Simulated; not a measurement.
ZrO2 (Pca2_1), relaxed with HSE06 (plane waves, PAW): a = 5.2679 Å, b = 5.0575 Å, c = 5.0833 Å, α = 90.00°, β = 90.00°, γ = 90.00°.

gap (eV): 5.54

Question: The same phase is relaxed and computed with r²SCAN in the same code. What are the cell and these values now?

Answer: a = 5.287 Å, b = 5.073 Å, c = 5.098 Å, α = 90.00°, β = 90.00°, γ = 90.00°.

* **gap (eV)**: 4.40

All cells were relaxed under the symmetry of their starts (and spin orders); stability against distortions was not tested throughout. Rows with no word on spin ran without spin polarisation. Scalar-relativistic: spin–orbit coupling is off unless named, which matters more the heavier the elements.

Potentials: the later of the program's two PAW sets.

The program is a plane-wave DFT code.
